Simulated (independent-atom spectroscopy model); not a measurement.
## CsBiMo₂O₈: ion backscattering

Material: CsBiMo₂O₈, density 5.178 g/cm³ (from a DFT-relaxed cell). Simulated ion backscattering from a thin film (Rutherford cross sections with L'Ecuyer screening, mean atomic weights, no energy loss or resonances); ideal resolution, and atoms about as light as the ion give no peak.

Conditions: 2 MeV ⁴He ions, scattering angle 120°.

```tsv
energy (keV)	assignment	relative intensity	kinematic factor	cross section (b/sr)
927	O	7.0	0.4635	0.137
1765	Mo	51.7	0.8823	4.03
1827	Cs	44.2	0.9136	6.89
1888	Bi	100.0	0.9442	15.6
```
